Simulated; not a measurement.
GdN:
```
CELL_PARAMETERS angstrom
      3.03369     0.00000     0.00000
      0.00000     3.03369     0.00000
      0.00000     0.00000     3.03369
ATOMIC_POSITIONS crystal
  Gd 0.00000 0.00000 0.00000
  N  0.50000 0.50000 0.50000
```
Starting moments (μB, in the order of the atoms Gd N): 7.0 0.0.

Relaxed with PBE. Special points in fractions of this cell's reciprocal vectors: Γ (0.000, 0.000, 0.000); X (0.000, 0.500, 0.000); M (0.500, 0.500, 0.000); R (0.500, 0.500, 0.500).

Q: List the band energies nearest the Fermi level at these points for plane-wave PAW PBE.

A: In eV from the Fermi level; about four levels below and three above (degenerate sets whole), none deeper than 8.9 eV; points with the same levels are listed once.

| k | below | above |
|---|---|---|
| Γ ↑ | -3.82 -3.82 -3.82 -3.60 -1.01 -1.01 | 0.30 0.30 0.30 |
| X ↑ | -3.60 -3.60 -1.32 -1.32 | 0.07 6.13 7.48 7.48 |
| M ↑ | -3.62 -3.59 -1.63 -1.63 | 0.47 0.63 2.89 |
| R ↑ | -3.65 -3.65 -3.65 -3.51 | 7.82 7.82 7.82 |
| Γ ↓ | -0.35 -0.35 -0.35 -0.07 -0.07 | 1.31 1.31 1.31 |
| X ↓ | -4.55 -1.16 -1.16 | 0.98 1.15 1.15 |
| M ↓ | -1.88 -1.88 -0.47 | 1.28 1.28 1.51 |
| R ↓ | -4.59 -4.59 -4.59 | 1.31 1.31 1.31 |

Space group Pm-3m (CsCl type). The cell is a constructed one: a structure type filled with these elements; neither database checked (COD, Materials Project) lists it. COD files the formula under space group No. 225, so this cell is another polymorph or a model. Whether it is the stable phase at ambient conditions was not checked. Symmetry was held in the PBE relaxation; whether a distortion lowers the energy is not shown. Spin order of the final state: ferromagnetic, chosen from 3 collinear starts compared on coarse meshes (ties went to the first, and starts can fall back to one state), not a proven ground state. The 4f shell is in the valence, and the state reached may lie above the lowest one. No Hubbard U is applied. Scalar-relativistic: spin–orbit coupling is off unless named, which matters more the heavier the elements.

Potentials: the earlier of the program's two PAW sets.
